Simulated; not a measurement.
An unnamed-code run. Input:

Unnamed-code input:
```yaml
crystal:
  lattice:
    - [3.551973553, -2.4946485953, 0.0]
    - [3.551973553, 2.4946485953, 0.0]
    - [0.0, 0.0, 7.1157054468]
  atoms:
    - { symbol: Ba, position: [0.7497356003, 0.2502643997, 0.25] }
    - { symbol: Ba, position: [0.2502643997, 0.7497356003, 0.75] }
kpoints:
  mp_grid: { grid: [10, 10, 6] }
basis: { xc_grid: 2 }
hamiltonian:
  xc: pbe
  pseudopotentials: { kind: paw }
scf:
  occupations: { method: gaussian, width: 0.1 }
relax:
  f_tol: 0.01
  max_steps: 60
  cell: { stress_tol: 0.004 }
output: { eigenvalues: true }
```

Output (shortened):

```
Relaxation: its limit of steps is 60 (relax.max_steps)
Pseudopotentials: kind: paw
Pseudopotential: Ba, paw, valence charge 10
Functional definition: PBE
Crystal: 2 atoms, lattice volume = 126.103 Å³
Basis set: ecut = 420 eV, 2477 PW (Γ), exchange–correlation on 60×60×96 points (8 copies of the dense FFT grid, shifted against one another)
Bands: 14, of which v1, the nominal top of the filled ones, is band 10 counted from 1 (9 counted from 0)
Symmetry: 8 space group operations
Space group: Cmcm (ITA 63), of the structure as read, at distance tolerance 5.0e-5 Å
k-points: 124 of 600
Initial wavefunctions: pseudopotential atomic-orbital guess
Eigensolver: davidson
Functional: x = pbe(κ = 0.804, μ = 0.2195149727645171), c = pbe(β = 0.06672455060314922)
all-band conjugate gradients solve this SCF's bands
SCF 1 converged in 6 iterations: F = -11899.086243 eV  dr2 = 3.69e-9
relax step   1: F+E_penalty+E_count = -11899.08624256 eV  Δ(F+E_penalty+E_count) = +0.000e0 eV  max|allowed force component| = 1.779e-3 eV/Å  Δτ_max = 0.0000 Å  P = +0.033 GPa  Ω = 126.103 Å³  (6 SCF iters, dr2 threshold 1.00e-7 eV, accepted)
density extrapolation: transplant  |δρ|_rms = 5.093e-3 e/Å³  SAD shift = 4.577e-4 e/Å³
Crystal: 2 atoms, lattice volume = 126.233 Å³
Basis set: ecut = 420 eV, 2485 PW (Γ), exchange–correlation on 60×60×96 points (8 copies of the dense FFT grid, shifted against one another)
Initial density: handed on by an earlier stage of this run
Initial wavefunctions: those handed on with the density
SCF 2 converged in 3 iterations: F = -11899.086285 eV  dr2 = 5.67e-9
relax step   2: F+E_penalty+E_count = -11899.08628508 eV  Δ(F+E_penalty+E_count) = -4.252e-5 eV  max|allowed force component| = 8.162e-4 eV/Å  Δτ_max = 0.0007 Å  P = +0.024 GPa  Ω = 126.233 Å³  energy of the carried Pulay correction = -1.086e-6 eV  (3 SCF …
density extrapolation: transplant  |δρ|_rms = 5.087e-3 e/Å³  SAD shift = 1.476e-3 e/Å³
Crystal: 2 atoms, lattice volume = 126.739 Å³
SCF 3 converged in 4 iterations: F = -11899.086371 eV  dr2 = 4.78e-9
relax step   3: F+E_penalty+E_count = -11899.08637111 eV  Δ(F+E_penalty+E_count) = -8.603e-5 eV  max|allowed force component| = 1.291e-3 eV/Å  Δτ_max = 0.0003 Å  P = -0.011 GPa  Ω = 126.739 Å³  energy of the carried Pulay correction = -5.323e-6 eV  (4 SCF …
density extrapolation: transplant  |δρ|_rms = 5.067e-3 e/Å³  SAD shift = 8.039e-4 e/Å³
Crystal: 2 atoms, lattice volume = 126.585 Å³
SCF 4 converged in 5 iterations: F = -11899.086400 eV  dr2 = 5.97e-11
relax step   4: F+E_penalty+E_count = -11899.08639972 eV  Δ(F+E_penalty+E_count) = -2.861e-5 eV  max|allowed force component| = 7.158e-5 eV/Å  Δτ_max = 0.0009 Å  P = -0.001 GPa  Ω = 126.585 Å³  energy of the carried Pulay correction = -4.032e-6 eV  (5 SCF …
density extrapolation: transplant  |δρ|_rms = 5.074e-3 e/Å³  SAD shift = 2.347e-4 e/Å³
Crystal: 2 atoms, lattice volume = 126.570 Å³
SCF 5 converged in 5 iterations: F = -11899.086403 eV  dr2 = 4.69e-12
relax step   5: F+E_penalty+E_count = -11899.08640277 eV  Δ(F+E_penalty+E_count) = -3.047e-6 eV  max|allowed force component| = 1.021e-6 eV/Å  Δτ_max = 0.0001 Å  P =  0.000 GPa  Ω = 126.570 Å³  energy of the carried Pulay correction = -3.910e-6 eV  (5 SCF …
density extrapolation: transplant  |δρ|_rms = 5.075e-3 e/Å³  SAD shift = 1.467e-4 e/Å³
Crystal: 2 atoms, lattice volume = 126.567 Å³
Basis set: ecut = 420 eV, 2493 PW (Γ), exchange–correlation on 60×60×96 points (8 copies of the dense FFT grid, shifted against one another)
SCF 6 converged in 6 iterations: F = -11899.086403 eV  dr2 = 3.97e-14
relax step   6: F+E_penalty+E_count = -11899.08640330 eV  Δ(F+E_penalty+E_count) = -5.351e-7 eV  max|allowed force component| = 3.894e-5 eV/Å  Δτ_max = 0.0000 Å  P = +0.000 GPa  Ω = 126.567 Å³  energy of the carried Pulay correction = -3.881e-6 eV  (6 SCF iters, accepted)
Crystal: 2 atoms, lattice volume = 126.567 Å³
Initial wavefunctions: pseudopotential atomic-orbital guess (no wavefunctions were taken with the density)
SCF 7 converged in 5 iterations: F = -11899.086407 eV  dr2 = 1.57e-14
relax step   7: F+E_penalty+E_count = -11899.08640712 eV  Δ(F+E_penalty+E_count) = -3.814e-6 eV  max|allowed force component| = 3.893e-5 eV/Å  Δτ_max = 0.0000 Å  P = +0.000 GPa  Ω = 126.567 Å³  stress off target by 5.85e-5 GPa  SCF on the basis re-selected at …
SCF converged after 5 iterations
Stability not checked: this state was not tested for a lower state beside it, because too few of the mixer's solves of this state at the end of the SCF gave a …
Free energy (F): -11899.086407 eV
Harris-Foulkes:  -11899.086407 eV  (|F-HF|=3.64e-12)
Internal energy: -11899.074049 eV  (E = F + TS)
E sigma→0 (E₀):  -11899.080228 eV
Entropy (-TS):   -0.012358 eV (-6.179 meV/atom)
Fermi energy:    5.783433 eV
--- Per-component energies (eV) ---
  E_band       = -170.603113
  E_kinetic    = 332.693800
  E_local      = -756.343569  (includes V_loc(G=0)·N_el)
  E_nonlocal   = 114.181103
  E_hartree    = 238.737313
  E_xc         = -332.964973
  E_vxc        = -267.077605  (∫ρ·V_xc dr)
  E_paw        = -10451.648127  (= ΣΔE_a)
  E_vpaw       = -71.531465  (= ΣTr[D̂ρ^β])
  E_aug_tail   = -0.000003  (compensation charges beyond the density's cutoff)
  E_ewald      = -1043.729593
  E_smearing   = -0.012358  (= −TS)
  E_closure    = 0.000000  (closes the sum)
  Σ components = -11899.086407   (vs F -11899.086407, Δ=0.00e0)
--- Forces (eV/Å), atoms counted from 1 ---
  atom   1  Ba     0.00000000    -0.00003893     0.00000000
  atom   2  Ba     0.00000000     0.00003893     0.00000000
  max |Σ_I F_I| component: 0.00e0 eV/Å
--- Stress (GPa, compression-positive) ---
        0.000059       0.000000       0.000000
        0.000000       0.000041       0.000000
        0.000000       0.000000      -0.000007
  P = ⅓ Tr σ = 0.0000 GPa (0.000 kbar)
  The stress holds the Pulay correction. Without it, at fixed plane waves, as pw.x and ABINIT print it: P = -0.0013 GPa
  The stress includes an estimate of the error left by incomplete SCF convergence (largest component 0.0000 GPa).
--- Band table (eV; the first three rows and the last of 124) ---
  k-point 0: bands = ["-23.0745", "-23.0321", "-8.4809", "-8.1744", "-8.0315", "-8.0288", "-8.0286", "-8.0278", "3.0619", "4.9193", "6.4908", "7.0208", "7.6249", "7.6336"]
  k-point 1: bands = ["-23.0717", "-23.0350", "-8.4526", "-8.1649", "-8.0611", "-8.0388", "-8.0312", "-8.0280", "3.1911", "4.8518", "6.5457", "6.8682", "7.5122", "7.5718"]
  k-point 2: bands = ["-23.0639", "-23.0428", "-8.3739", "-8.1482", "-8.1388", "-8.0660", "-8.0305", "-8.0287", "3.5535", "4.5673", "6.7056", "6.7421", "7.2477", "7.2983"]
  k-point 123: bands = ["-23.0161", "-23.0161", "-8.4139", "-8.4139", "-8.2618", "-8.2618", "-8.1910", "-8.1910", "5.5731", "5.5731", "5.9738", "5.9738", "7.5621", "7.5621"]
  band table: 14 of 14 bands, residual norms ≤ 1.0e-3 eV
--- Relaxed structure (6 steps of the walk, 6 accepted, 1 SCFs on fresh bases) ---
  F+E_penalty+E_count = -11899.08640712 eV   max|allowed force component| = 3.893e-5 eV/Å   (the final SCF, on the basis selected at the relaxed cell)
to start a new deck from the relaxed geometry:
  cell:  # Å, volume = 126.5671 Å³
    - [3.5458199408961106, -2.5136118449476648, 0.0]
    - [3.5458199408961106, 2.5136118449476648, 0.0]
    - [0.0, 0.0, 7.100288315378378]
  atoms:
    - { symbol: Ba, position: [0.7499942869279985, 0.25000571307200153, 0.25] }
    - { symbol: Ba, position: [0.25000571307200153, 0.7499942869279985, 0.75] }
```

Cost: very roughly 60 core-seconds on shared cores.

The relaxed cell has space group Fmmm and is nearly bcc (W type). The cell lies within 0.08 Å of space group Im-3m (bcc (W type)), and the stress has all but vanished, so the small distortion left is probably an artefact of the k-point mesh, which lacks cubic symmetry, and no sign that barium prefers an orthorhombic cell. The PBE relaxation started from a slightly distorted cell (Cmcm) and moved towards bcc. Point labels and valley counts follow the cell and symmetry of the run, lower than the named group. Scalar-relativistic: spin–orbit coupling is off unless named, which matters more the heavier the elements.

Potentials: the later of the program's two PAW sets.

The unnamed code is a plane-wave DFT program.
